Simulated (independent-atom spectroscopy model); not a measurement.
HO: core-loss edges

Material: HO, density 1.714 g/cm³ (from a cell in the Crystallography Open Database). Simulated for a thin specimen: atoms × partial cross section (first Born approximation, Dirac-Hartree-Slater continuum), single scattering, no white lines or giant resonances. Listed are K, p, d and f edges from 35 to 3200 eV; where a pair is split by more than 0.35 of the window only the lower edge is given, and overlap of windows is ignored.

Conditions: 300 keV beam, collection semi-angle 20 mrad, window 100 eV.

```
edge (eV)  assignment  relative intensity  cross section (b)
      532         O K               100.0               1610
```

No peak is listed for H: its lines are not excited, lie outside the range or fall under the cut.
